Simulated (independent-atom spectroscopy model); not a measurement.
**Electron backscattering and penetration of WSe₂**

Material: WSe₂, density 9.32 g/cm³ (nominal value). Simulated by single-scattering Monte Carlo in a thick homogeneous target (6000 tracks per energy, so values carry statistical noise): Dirac partial-wave elastic cross sections of free atoms and continuous slowing down by the Joy-Luo formula, without straggling or secondary electrons. Tracks are followed down to 3 % of the beam energy or 100 eV, whichever is larger.

Beam tilt 0° from the normal.

```tsv
beam (keV)	backscatter coefficient	mean exit energy / beam energy	depth holding 99 % of tracks (nm)	median deposition depth (nm)	radius holding 90 % of exits (nm)
7	0.40	0.74	210	59	100
10	0.39	0.74	360	100	180
15	0.40	0.74	640	190	340
```

Run: 0.80 s of CPU time on 1 thread of Intel(R) Xeon(R) Processor @ 2.60GHz (shared host), peak memory 0.87 GiB.
